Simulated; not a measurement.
Sc2Si2O7 in space group C2/m (No. 12; Pearson symbol mS22), PBEsol (plane waves, PAW), all energies at zero smearing, with the estimated change up to a 700 eV cutoff added, with one set of potentials and settings (totals compare only within such a set). Cell of 11 atoms (2 Sc, 2 Si, 7 O): -9409.467 eV.

| element | reference phase | E (eV/atom) |
|---|---|---|
| Sc | P6_3/mmc, 2 atoms in the cell | -2111.3699 |
| Si | Fd-3m, 2 atoms in the cell | -621.4920 |
| O | C2/m, 4 atoms in the cell, spin-polarised | -558.3554 |

Formation energy per atom, worked out: (-9409.467 − 2×(-2111.3699) − 2×(-621.4920) − 7×(-558.3554))/11 = -3.205 eV/atom (-309 kJ per mol of atoms), at 0 K, without zero-point energy or fitted corrections.

The first step of the workflow began from a Materials Project structure, measured or hypothetical; the Crystallography Open Database files this formula in space group No. 12, but the cells were not matched. Whether it is the stable phase at ambient conditions was not checked. The PBEsol relaxation kept the symmetry of its start; its stability against distortions is not shown here. No spin polarisation was allowed. The references are the lowest solids computed at this level, not always the standard phases (solids in place of the gases).

Potentials: the later of the program's two PAW sets.
